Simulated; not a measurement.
Nb in space group P6/mmm (No. 191; Nb on 1a, Nb on 2d) at seven volumes, plane-wave PAW PBEsol, shape and atoms relaxed at each. One row is withheld.

| V (Å³/atom) | P (GPa) |
|---|---|
| 16.237 | 19.67 |
| 16.772 | 12.10 |
| 17.308 | 5.60 |
| 17.843 | 0.00 |
| 18.378 | ? |
| 18.913 | -9.12 |
| 19.449 | -12.81 |

Fit the shown pressures and predict the withheld one.

Third-order Birch–Murnaghan: P = (3/2)B₀(x^(7/2) − x^(5/2))[1 + (3/4)(B′ − 4)(x − 1)] with x = (V₀/V)^(2/3). Least squares on the six rows gives V₀ = 17.841 Å³/atom, B₀ = 174.6 GPa, B′ = 3.78. At V = 18.378, x = 0.9804 and P = -4.90 GPa. The run itself gave -4.88 GPa.

The start of the workflow was typed in or built on a structure type; neither database checked (COD, Materials Project) lists it. It is not the phase usual at ambient conditions (space group No. 229). The PBEsol relaxation kept the symmetry of its start. At this level the phase is dynamically unstable (imaginary phonons). No spin polarisation was allowed.

Potentials: the earlier of the program's two PAW sets. The files were generated under PBE; for other functionals the program regenerates the frozen cores, and for LDA and PBEsol the local potential too.
